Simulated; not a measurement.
**Question.** AlN (rock salt, Fm-3m) is relaxed with plane-wave PAW LDA. What lattice parameters of the conventional cell result?

**Answer.** a = 4.011 Å.

**Question.** Is it a metal or does it have a gap at this level?

**Answer.** A gap of 4.71 eV, indirect.

This is a known high-pressure phase of the composition, computed here at zero pressure and temperature. Symmetry was held in the LDA relaxation; phonons on a q-mesh show no instability. The volume moved by -39 % from the start of the relaxation.

Potentials: the later of the program's two PAW sets.
